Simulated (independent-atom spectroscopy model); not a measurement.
## X-ray reflectivity of B₄C / Rh / Si

Calculated: specular X-ray reflectivity by Parratt recursion with Névot-Croce roughness and Henke factors; no beam divergence or background; θ is the grazing angle of incidence, not 2θ. Photon energy 8047.8 eV; layers from the top.

```tsv
layer	density (g/cm³)	thickness (nm)	roughness of its top (nm)
B₄C	2.39	18	0.53
Rh	11.69	32.8	0.76
Si	2.33	substrate	0.19
```

(θ (°), log₁₀ R): (0.070, 0.00), (0.090, 0.00), (0.110, 0.00), (0.130, 0.00), (0.150, 0.00), (0.170, 0.00), (0.190, 0.00), (0.210, 0.00), (0.230, -0.01), (0.250, -0.02), (0.270, -0.04), (0.290, -0.07), (0.310, -0.08), (0.330, -0.08), (0.350, -0.07), (0.370, -0.08), (0.390, -0.10), (0.410, -0.14), (0.430, -0.21), (0.450, -0.31), (0.470, -0.51), (0.490, -0.71), (0.510, -0.77), (0.530, -1.12), (0.550, -1.14), (0.570, -1.06), (0.590, -1.37), (0.610, -2.08), (0.630, -1.88), (0.650, -1.65), (0.670, -1.69), (0.690, -1.98), (0.710, -2.69), (0.730, -2.20), (0.750, -1.77), (0.770, -1.76), (0.790, -2.12), (0.810, -3.06), (0.830, -2.63), (0.850, -2.26), (0.870, -2.26), (0.890, -2.43), (0.910, -2.77), (0.930, -3.85), (0.950, -3.21), (0.970, -2.50), (0.990, -2.32), (1.010, -2.48), (1.030, -3.11), (1.050, -4.28)

The reflectivity stays below one half from 0.45° on. Away from its ends the grid shows 5 minima deeper than 0.02 in log₁₀ R, and log₁₀ R is -4.3 at 1.05°.
